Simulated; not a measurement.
SiO2 in space group P4_32_12 (No. 96; Si on 4a, O on 8b), the unnamed program at the PBEsol level (PAW), all energies at zero smearing, with the estimated change up to a 700 eV cutoff added, with one set of potentials and settings (totals compare only within such a set). Cell of 12 atoms (4 Si, 8 O): -6986.515 eV.

```
element                            reference phase  E (eV/atom)
-------  -----------------------------------------  -----------
Si                      Fd-3m, 2 atoms in the cell    -621.4920
O        C2/m, 4 atoms in the cell, spin-polarised    -558.3554
```

Formation energy per atom, worked out: (-6986.515 − 4×(-621.4920) − 8×(-558.3554))/12 = -2.809 eV/atom (-271 kJ per mol of atoms), at 0 K, without zero-point energy or fitted corrections.

The first step of the workflow began from a Materials Project structure, measured or hypothetical; the Crystallography Open Database files this formula in space group No. 96, but the cells were not matched. It is not the phase usual at ambient conditions (space group No. 92, 152, 154). Symmetry was held in the PBEsol relaxation; its stability against distortions is not shown here. The references are the lowest solids computed at this level, not always the standard phases (solids in place of the gases).

Potentials: the later of the program's two PAW sets.
